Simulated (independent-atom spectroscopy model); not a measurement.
Calculated for a thin film: kinematic factor at the mean atomic weight, Rutherford cross section in the laboratory frame with L'Ecuyer screening, area = atoms × cross section. Energy loss, isotope splitting and nuclear resonances are left out, resolution is ideal, and atoms about as light as the ion give no peak. Conditions: 2 MeV ⁴He ions, scattering angle 170°.

Question: Which composition gives this spectrum?

```
energy (keV)  relative intensity
         725                 6.7
        1463                15.4
        1784                47.5
        1854               100.0
```

In this model the signal per atom, relative to the largest, is 0.00833 for the peak at 725, 0.0770 for the peak at 1463, 0.475 for the peak at 1784, 1.00 for the peak at 1854.

A. La₂V₂BiO₇
B. LaV₂BiO₈
C. La₂V₂BiO₆
D. La₂V₂Bi₃O₆

Answer: B. Assignments: 725 O, 1463 V, 1784 La, 1854 Bi. Intensity over signal per atom gives O 6.7/0.00833 ≈ 800, V 15.4/0.0770 ≈ 200, La 47.5/0.475 ≈ 100, Bi 100.0/1.00 ≈ 100, in the ratio 8 : 2 : 1 : 1.
